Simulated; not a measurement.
**Question.** Monolayer TaAs4Ge2 (MA2Z4 (prismatic core, outer Z over the empty site)-type, P-6m2 in the vacuum cell, 7 atoms) is relaxed with r²SCAN+D4 in a plane-wave PAW code. What in-plane lattice and thickness result?

**Answer.** a = 3.729 Å; 10.02 Å between the outermost nuclei.

Electronic character: metallic. Work function: 4.92 eV. Magnetic order: ferromagnetic. Net moment: 0.11 μB per atom. Bader charges: As -0.87 to -0.34, Ge +0.48, Ta +1.47 e.

The layer was typed in or built on a layer type; whether it exists free-standing was not checked. Symmetry was held in the r²SCAN+D4 relaxation; whether a distortion lowers the energy is not shown. The final state is ferromagnetic, the only order run, not a proven ground state. The cell computed holds one magnetic atom, so no antiferromagnetic order was within reach. Other orbital occupations within this spin state were not tried. Spin–orbit coupling is left out wherever it is not named.

Potentials: the later of the program's two PAW sets.
